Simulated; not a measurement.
Zn$_{2}$SeS:
```xyz
4
Lattice="1.9199 1.1085 6.2780 -1.9199 1.1085 6.2780 0.0000 -2.2169 6.2780" Properties=species:S:1:pos:R:3 pbc="T T T"
Zn     0.0000     0.0000     0.0736
Zn     0.0000     0.0000     9.3464
Se     0.0000     0.0000    11.7583
S      0.0000     0.0000     2.3636
```

Relaxed with LDA. Special points in fractions of this cell's reciprocal vectors: Γ (0.000, 0.000, 0.000); T (0.500, 0.500, 0.500); H2 (0.813, 0.187, 0.500); H0 (0.500, -0.187, 0.187); L (0.500, 0.000, 0.000); S0 (0.344, -0.344, 0.000); S2 (0.656, 0.000, 0.344); F (0.500, 0.000, 0.500).

**Question.** List the band energies nearest the valence-band maximum at these points for LDA in a plane-wave PAW code.

**Answer.** In eV from the valence-band maximum; about four levels below and three above (degenerate sets whole), none deeper than 8.9 eV; points with the same levels are listed once.

```csv
k,below,above
Γ,-1.27 -1.27 -0.21 0.00 0.00,1.45 2.73 5.72 5.72
T,-1.09 -1.09 -0.27 -0.27,2.61 3.18 6.21 6.22 6.22
H2,-3.58 -3.19 -2.15 -1.85,3.91 3.98 5.61
L,-2.97 -2.73 -2.27 -1.58,3.47 3.92 5.45
S0,-3.74 -3.12 -2.22 -1.85,3.68 4.76 5.27
F,-2.67 -2.62 -1.12 -1.04,2.60 2.72 3.42
```

Space group R3m. The workflow started from a Materials Project entry (that database holds measured and hypothetical structures alike); the Crystallography Open Database copy checked does not list it. Whether it is the stable phase at ambient conditions was not checked. The LDA relaxation kept the symmetry of its start; of distortions, only those at the zone centre were tested. Scalar-relativistic: spin–orbit coupling is off unless named, which matters more the heavier the elements.

Potentials: the later of the program's two PAW sets.
